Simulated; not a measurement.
**AuCu3-type CmPt3**

Computed with an electronic-structure code (plane waves, PAW, 420 eV cutoff): LDA, scalar-relativistic, collinear spin, 8×8×8 k-mesh, Gaussian smearing of 0.05 eV; PAW files: the program's generated set soft_2.

```cif
data_structure
_symmetry_space_group_name_H-M 'Pm-3m'
_symmetry_Int_Tables_number 221
_cell_length_a 4.1506
_cell_length_b 4.1506
_cell_length_c 4.1506
_cell_angle_alpha 90.000
_cell_angle_beta 90.000
_cell_angle_gamma 90.000
_cell_volume 71.50
loop_
_atom_site_label
_atom_site_type_symbol
_atom_site_symmetry_multiplicity
_atom_site_Wyckoff_symbol
_atom_site_fract_x
_atom_site_fract_y
_atom_site_fract_z
_atom_site_occupancy
Cm1 Cm 1 a 0.00000 0.00000 0.00000 1
Pt1 Pt 3 c 0.00000 0.50000 0.50000 1
```

The structure was built from a prototype; whether the compound forms in it isn't claimed.

Magnetic state: ferromagnetic, site spin moments Cm 6.58; Pt 0.09 μB.

The pressure at this geometry is -10.5 GPa.

**Question.** Which orbitals carry the states at the Fermi level, and how many states are there?

**Answer.** Within 0.1 eV of it: Pt 5d 80 %, Cm 6d 8 % (shares among the projected shells; no valence p shell of Pt is among them; no valence p shell of Cm is among them). The Fermi level sits on a steep edge: the density of states is 4.0, 2.8 and 2.3 states/eV per cell at −0.1, 0 and +0.1 eV.

Density of states (tetrahedra, averaged over 0.5 eV; states/eV per cell of 4 atoms; energy in eV from the Fermi level):

```tsv
E (eV)	DOS
-7.60	0.2
-7.10	0.3
-6.60	0.4
-6.10	0.7
-5.60	2.1
-5.10	3.5
-4.60	7.0
-4.10	6.0
-3.60	6.0
-3.10	5.1
-2.60	10.4
-2.10	10.6
-1.60	7.6
-1.10	10.6
-0.60	6.4
-0.10	3.9
0.40	0.8
0.90	0.3
1.40	0.4
1.90	9.2
2.40	9.2
2.90	3.4
3.40	3.2
3.90	2.1
4.40	1.0
4.90	1.0
5.40	1.3
5.90	1.3
```

Without a U the 5f levels of Cm lie too near the Fermi level, so their share of the states there, and what hangs on it, is overstated. Scalar-relativistic only: spin–orbit splittings of the heavy atoms' levels are missing. The run wasn't fully tested for a lower electronic state. Site moments are of spin, integrated over atomic spheres. No antiparallel order was tried.

Cost: the run behind this (4 atoms in its input, 2 SCF iterations) took 20 s (wall time) on 4 threads (processor not recorded). The program was a development build.
